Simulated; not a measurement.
With PBE in a plane-wave PAW code, PbI2 in the trigonal phase (R-3m; Pb on 6c, I on 6c, I on 6c) relaxes to a = 4.674 Å, c = 47.158 Å. Pb has 6 nearest neighbours from 3.28 Å (octahedral); I on 6c has 3 nearest neighbours from 3.28 Å (trigonal pyramidal); I on 6c has 3 nearest neighbours from 3.28 Å (trigonal pyramidal). Against the elements it lies at -0.67 eV/atom, with no fitted shifts.

The Kohn–Sham gap is 2.44 eV (indirect). Electrons at the band edge weigh 0.27, 0.27, 2.1 mₑ (principal values). The hole mass is 1.2, 3.0, 14 mₑ (principal values).

The workflow started from a Materials Project entry (that database holds measured and hypothetical structures alike); the Crystallography Open Database files this formula in space group No. 166, but the cells were not matched. It is not the phase usual at ambient conditions (space group No. 164). Symmetry was held in the PBE relaxation; its stability against distortions is not shown here. A crystal of weakly bound layers computed without a dispersion correction: the cell and the soft elastic constants depend strongly on that. The references are the lowest solids computed at this level, not always the standard phases. Spin–orbit coupling is left out wherever it is not named.

Potentials: the later of the program's two PAW sets.
